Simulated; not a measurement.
Relaxed-ion elastic tensor of AlB₂ in space group P6/mmm (No. 191; Al on 1a, B on 2d) in GPa (Voigt order), DFT-PBE with PAW potentials; density 3.14 g/cm³, 8.57 Å³ per atom.

```
      1     2    3     4     5    6
-  ----  ----  ---  ----  ----  ---
1   557  95.2  7.3   0.0   0.0  0.0
2  95.2   557  7.3   0.0   0.0  0.0
3   7.3   7.3  380   0.0   0.0  0.0
4   0.0   0.0  0.0  40.7   0.0  0.0
5   0.0   0.0  0.0   0.0  40.7  0.0
6   0.0   0.0  0.0   0.0   0.0  231
```

Is the crystal mechanically stable?

Yes: the smallest eigenvalue of C is 40.7 GPa.

Work out the Voigt, Reuss and Hill averages.

K_V = 191, K_R = 179, K_H = 185; G_V = 155, G_R = 80.2, G_H = 118 GPa.

Give Young's modulus, Poisson's ratio, Pugh's ratio and the universal anisotropy index.

E = 9KG/(3K + G) = 291 GPa; ν = 0.24; K/G = 1.57 (brittle by the Pugh limit of 1.75); A_U = 5G_V/G_R + K_V/K_R − 6 = 4.72.

Estimate the sound speeds and the Debye temperature.

v_l = √((K + 4G/3)/ρ) = 10400 m/s, v_t = √(G/ρ) = 6120 m/s, mean 6780 m/s; Θ = (h/k)(3n/4πV)^(1/3) v_m = 987 K.

How much does each axis shrink under pressure?

Linear compressibilities β_i = Σ_j S_ij (j = 1 to 3): x 1.5, y 1.5, z 2.6 per TPa.

The PBE relaxation kept the symmetry of its start; phonons on a q-mesh show no instability. As this level gives no gap, shear constants depend on the k-mesh and smearing (Fermi–Dirac, 0.1 eV here). On the denser mesh and wider smearing of the elastic run this cell carries a stress of 1.0 GPa.

Potentials: the later of the program's two PAW sets.
